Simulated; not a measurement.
## CsBBr₂: settings compared

Input:

```yaml
crystal:
  lattice:
    - [3.832439, 6.303299, 0.0]
    - [3.832439, -6.303299, 0.0]
    - [2.380848, 0.0, -5.60892]
  atoms:
    - { symbol: B, position: [0.9967, 0.0033, 0.75] }
    - { symbol: B, position: [0.0033, 0.9967, 0.25] }
    - { symbol: Cs, position: [0.3547, 0.6453, 0.75] }
    - { symbol: Cs, position: [0.6453, 0.3547, 0.25] }
    - { symbol: Br, position: [0.28, 0.08, 0.908] }
    - { symbol: Br, position: [0.92, 0.72, 0.592] }
    - { symbol: Br, position: [0.72, 0.92, 0.092] }
    - { symbol: Br, position: [0.08, 0.28, 0.408] }
  symmetry: { tolerance: 0.0003 }
kpoints:
  mp_grid: { grid: [3, 3, 3], shift: [0, 0, 0] }
magnetization:
  spin_polarized: false
scf:
  occupations: { method: fermi_dirac, width: 0.0148 }
hamiltonian:
  pseudopotentials: { kind: paw }
  xc: pbe
basis:
  ecutwfc: 420
output:
  forces: true
  stress: true
  eigenvalues: true
```

The command:

```bash
dft run input.yaml --threads 1 --pin off --max-ram 2560MiB --backend cpu --events-out ev --progress --plain --runs-dir out
```

Origin of the cell: a known structure type with other elements, at an estimated volume, so it need not be a known compound.

Output of this run (shortened):

```
SCF iter   1: F=—  HF=-22785.770941 eV  Δρ=4.40e-3  dr2=6.37e-2
SCF iter   2: F=—  HF=-22785.764625 eV  Δρ=2.40e-3  dr2=1.46e-2  defer=21
SCF iter   3: F=—  HF=-22785.767530 eV  Δρ=6.16e-4  dr2=1.79e-3  defer=11
SCF iter   4: F=—  HF=-22785.768356 eV  Δρ=1.56e-4  dr2=1.12e-4  defer=11
SCF iter   5: F=—  HF=-22785.768524 eV  Δρ=3.71e-5  dr2=5.82e-6  defer=11
SCF iter   6: F=—  HF=-22785.768485 eV  Δρ=9.07e-6  dr2=3.40e-7  defer=11
SCF iter   7: F=-22785.768485 eV  HF=-22785.768485 eV  Δρ=2.18e-6  dr2=2.58e-8
SCF 1 converged in 7 iterations: F = -22785.768485 eV  dr2 = 2.58e-8
SCF converged after 7 iterations
Free energy (F): -22785.768485 eV
Harris-Foulkes:  -22785.768485 eV  (|F-HF|=2.56e-8)
Internal energy: -22785.768485 eV  (E = F + TS)
E sigma→0 (E₀):  -22785.768485 eV
Fermi energy:    5.943764 eV
--- Per-component energies (eV) ---
  E_band       = -197.711679
  E_kinetic    = 891.963534
  E_local      = -1602.992024  (includes V_loc(G=0)·N_el)
  E_nonlocal   = 378.309614
  E_hartree    = 482.230300
  E_xc         = -1465.063573
  E_vxc        = -735.913419  (∫ρ·V_xc dr)
  E_paw        = -19277.543764  (= ΣΔE_a)
  E_vpaw       = -93.542019  (= ΣTr[D̂ρ^β])
  E_aug_tail   = -0.000004  (compensation charges beyond the density's cutoff)
  E_ewald      = -2192.672568
  E_smearing   = -0.000000  (= −TS)
  Σ components = -22785.768485   (vs F -22785.768485, Δ=0.00e0)
--- Forces (eV/Å), atoms counted from 1 ---
  atom   1  B      0.000000     0.063727    -0.000000
  atom   2  B      0.000000    -0.063727     0.000000
  atom   3  Cs     0.000000    -0.025457    -0.000000
  atom   4  Cs     0.000000     0.025457     0.000000
  atom   5  Br     0.801799     0.900530     0.495084
  atom   6  Br    -0.801799     0.900530    -0.495084
  atom   7  Br    -0.801799    -0.900530    -0.495084
  atom   8  Br     0.801799    -0.900530     0.495084
  max |Σ_I F_I| component: 1.11e-16 eV/Å
--- Stress (GPa, compression-positive) ---
        3.003547      -0.000000      -0.248172
       -0.000000       3.233093      -0.000000
       -0.248172      -0.000000       4.731614
  P = ⅓ Tr σ = 3.6561 GPa (36.561 kbar)
```

The same input was run again with these changes:

1. `basis.ecutwfc` 420 → "400 eV"; `hamiltonian.dispersion` default → d4; `kpoints.mp_grid.grid` [3, 3, 3] → [4, 4, 4]
2. `scf.mixing.preconditioner` default → local_kerker
3. `scf.algorithm` default → density_mixing
4. `magnetization` { spin_polarized: false } → { spin_polarized: true, spin_orbit: true }; `hamiltonian.pseudopotentials` { kind: paw } → { kind: nc }; `scf.max_iter` default → 100; typed moments: none

```tsv
run	end	SCF iterations	P (GPa)	max force component (eV/Å)	moment (μB)	ΔE(σ→0) (meV/atom)
base	converged	7	3.66	0.901	–	0
1	converged	7	2.85	0.886	–	–
2	converged	6	3.66	0.901	–	0.00
3	converged	7	3.66	0.901	–	0.00
4	input refused	0	–	–	–	–
```

Energies are compared only where functional, datasets, charge and starting cell are the same.

Run 1: the cutoff lies below the datasets' advice.

The base run ran for 5.6 s on 1 thread of Arm Neoverse V2, on a shared host, peak memory 0.48 GiB, from the program's own first density.
